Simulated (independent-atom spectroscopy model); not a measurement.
## X-ray reflectivity of CdTe / GaN / Hf / Al₂O₃

Model calculation of the specular X-ray reflectivity by Parratt recursion with Névot-Croce roughness and Henke factors; no beam divergence or background; θ is the grazing angle of incidence, not 2θ. Photon energy 8047.8 eV; layers from the top.

```csv
layer,density (g/cm³),thickness (nm),roughness of its top (nm)
CdTe,5.76,4.05,0.17
GaN,5.54,13.7,0.99
Hf,12.42,24.5,0.79
Al₂O₃,3.95,substrate,0.5
```

| θ (°) | log₁₀ R |
| --- | --- |
| 0.07 | -0.02 |
| 0.09 | -0.02 |
| 0.11 | -0.03 |
| 0.13 | -0.04 |
| 0.15 | -0.04 |
| 0.17 | -0.05 |
| 0.19 | -0.06 |
| 0.21 | -0.07 |
| 0.23 | -0.08 |
| 0.25 | -0.09 |
| 0.27 | -0.11 |
| 0.29 | -0.13 |
| 0.31 | -0.16 |
| 0.33 | -0.22 |
| 0.35 | -0.37 |
| 0.37 | -0.63 |
| 0.39 | -0.35 |
| 0.41 | -0.29 |
| 0.43 | -0.39 |
| 0.45 | -0.75 |
| 0.47 | -1.59 |
| 0.49 | -1.84 |
| 0.51 | -1.62 |
| 0.53 | -1.34 |
| 0.55 | -1.47 |
| 0.57 | -1.81 |
| 0.59 | -1.57 |
| 0.61 | -1.41 |
| 0.63 | -1.58 |
| 0.65 | -2.19 |
| 0.67 | -4.29 |
| 0.69 | -2.64 |
| 0.71 | -2.81 |
| 0.73 | -4.18 |
| 0.75 | -2.39 |
| 0.77 | -2.00 |
| 0.79 | -1.98 |
| 0.81 | -2.25 |
| 0.83 | -2.78 |
| 0.85 | -2.69 |

The reflectivity stays below one half from 0.43° on. Away from its ends the grid shows 6 minima deeper than 0.02 in log₁₀ R, and log₁₀ R is -2.7 at 0.85°.
